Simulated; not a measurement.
## Property card for GaSb

GaSb:
```
GaSb
1.0
    3.96569     0.00000     0.00000
   -1.98284     3.43438     0.00000
    0.00000     0.00000     7.00073
Ga Sb
2 2
Cartesian
  0.00000   0.00000   0.00000
  0.00000   0.00000   3.50036
  0.00000   2.28959   1.75018
  1.98284   1.14479   5.25055
```

Space group P6_3/mmc (No. 194), NiAs type; conventional cell a = 3.9657 Å, b = 3.9657 Å, c = 7.0007 Å, α = 90.00°, β = 90.00°, γ = 120.00°.

Method: r²SCAN (plane waves, PAW). Geometry: relaxed at this level of theory. Other levels are named where they apply.

### Cell and energy

```yaml
volume_per_atom: 23.84 Å³
density: 6.67 g/cm³
Formation energy from the elements (no fitted shifts): 0.090 eV/atom
```

### Electronic structure

```yaml
electronic_character: metallic (no gap)
Density of states at the Fermi level: 0.52 states/eV per atom (mean over ±0.08 eV)
Gap with spin–orbit coupling: none (metallic)
```

### Mechanics

```yaml
Bulk modulus (Birch–Murnaghan fit): 59.4 GPa
Pressure derivative B′: 4.7
```

### Charges

```yaml
bader_charges: Ga +0.26, Sb -0.26 e
```

The start of the workflow was typed in or built on a structure type; neither database checked (COD, Materials Project) lists it. It is not the phase usual at ambient conditions (space group No. 216). The cell was relaxed with r²SCAN under the symmetry of its start; its stability against distortions is not shown here. The references are the lowest solids computed at this level, not always the standard phases. Scalar-relativistic: spin–orbit coupling is off unless named, which matters more the heavier the elements.

Potentials: the earlier of the program's two PAW sets. The files were generated under PBE; for other functionals the program regenerates the frozen cores, and for LDA and PBEsol the local potential too.
